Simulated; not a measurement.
LaPd₃ (Cu3Au type, space group No. 221) at seven volumes, r²SCAN in a plane-wave PAW code, scaled uniformly. One row is withheld.

| V (Å³/atom) | P (GPa) |
|---|---|
| 16.870 | ? |
| 17.426 | 8.56 |
| 17.982 | 3.90 |
| 18.538 | 0.00 |
| 19.094 | -3.26 |
| 19.650 | -5.99 |
| 20.207 | -8.27 |

Q: Fit the shown pressures and predict the withheld one.

A: Third-order Birch–Murnaghan: P = (3/2)B₀(x^(7/2) − x^(5/2))[1 + (3/4)(B′ − 4)(x − 1)] with x = (V₀/V)^(2/3). Least squares on the six rows gives V₀ = 18.538 Å³/atom, B₀ = 118.7 GPa, B′ = 4.95. At V = 16.870, x = 1.0649 and P = 14.14 GPa. The run itself gave 14.13 GPa.

Space group Pm-3m (Cu3Au type). The workflow started from an entry of the Crystallography Open Database (COD). Its standing as an ambient phase is unchecked. The cell was relaxed with r²SCAN under the symmetry of its start; whether a distortion lowers the energy is not shown. The run is not spin-polarised. Spin–orbit coupling is left out wherever it is not named.

Potentials: the later of the program's two PAW sets.
